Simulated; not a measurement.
BeS:
```cif
data_Be3S3
_chemical_formula_sum 'Be3 S3'
_space_group_name_H-M_alt 'P6422'
_space_group_IT_number 181
_space_group_name_Hall 'P 64 2 (0 0 2)'
_cell_length_a 3.39886
_cell_length_b 3.39886
_cell_length_c 7.67234
_cell_angle_alpha 90.000
_cell_angle_beta 90.000
_cell_angle_gamma 120.000
loop_
_atom_site_label
_atom_site_type_symbol
_atom_site_symmetry_multiplicity
_atom_site_Wyckoff_symbol
_atom_site_fract_x
_atom_site_fract_y
_atom_site_fract_z
_atom_site_occupancy
Be1 Be 3 c 0.50000 0.00000 0.00000 1
S1 S 3 d 0.50000 0.00000 0.50000 1
```

Relaxed with LDA.

Give the optical modes at the zone centre with their infrared and Raman activity from DFPT, the unnamed program at the LDA level (PAW).

Transverse frequencies, without the LO–TO term; a row sums one degenerate level.

| ω (cm⁻¹) | degeneracy | IR ((D/Å)²/amu) | Raman (Å⁴/amu) | activity | symmetry |
|---|---|---|---|---|---|
| 199 | 2 | 0.94 | 1.1 | IR+Raman | E1 |
| 201 | 1 | 0.00 | 0 | silent | B2 |
| 212 | 1 | 0.00 | 0 | silent | B1 |
| 326 | 1 | 0.00 | 0 | silent | B1 |
| 334 | 2 | 0.00 | 24 | Raman | E2 |
| 421 | 2 | 9.33 | 630 | IR+Raman | E1 |
| 507 | 1 | 33.06 | 0 | IR | A2 |
| 532 | 2 | 58.24 | 68 | IR+Raman | E1 |
| 552 | 1 | 0.00 | 0 | silent | B2 |
| 641 | 2 | 0.00 | 170 | Raman | E2 |

How high does the top mode go among those that the LO–TO term moves?

641 cm⁻¹ for q along x, 641 cm⁻¹ for q along y, 615 cm⁻¹ for q along z.

Space group P6_422. The start of the workflow was typed in or built on a structure type; neither database checked (COD, Materials Project) lists it. COD files the formula under space group No. 216. Its standing as an ambient phase is unchecked. Symmetry was held in the LDA relaxation; its stability against distortions is not shown here.

Potentials: the earlier of the program's two PAW sets. The files were generated under PBE; for other functionals the program regenerates the frozen cores, and for LDA and PBEsol the local potential too.
